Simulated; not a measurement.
MgInGaO4 in space group R3m (No. 160; Pearson symbol hR7), the unnamed program at the PBEsol level (PAW), all energies at zero smearing, with the estimated change up to a 700 eV cutoff added, with one set of potentials and settings (totals compare only within such a set). Cell of 7 atoms (1 In, 1 Ga, 1 Mg, 4 O): -13428.357 eV.

| element | reference phase | E (eV/atom) |
|---|---|---|
| In | I4/mmm, 1 atoms in the cell | -5525.4724 |
| Ga | Cmce, 4 atoms in the cell | -3743.2073 |
| Mg | P6_3/mmc, 2 atoms in the cell | -1912.0525 |
| O | C2/m, 4 atoms in the cell, spin-polarised | -558.3609 |

Formation energy per atom, worked out: (-13428.357 − 1×(-5525.4724) − 1×(-3743.2073) − 1×(-1912.0525) − 4×(-558.3609))/7 = -2.026 eV/atom (-195 kJ per mol of atoms), at 0 K, without zero-point energy or fitted corrections.

The cell is a constructed one: a structure type filled with these elements; neither database checked (COD, Materials Project) lists it. Whether it is the stable phase at ambient conditions was not checked. Symmetry was held in the PBEsol relaxation; of distortions, only those at the zone centre were tested. The references are the lowest solids computed at this level, not always the standard phases (solids in place of the gases).

Potentials: the earlier of the program's two PAW sets. The files were generated under PBE; for other functionals the program regenerates the frozen cores, and for LDA and PBEsol the local potential too.
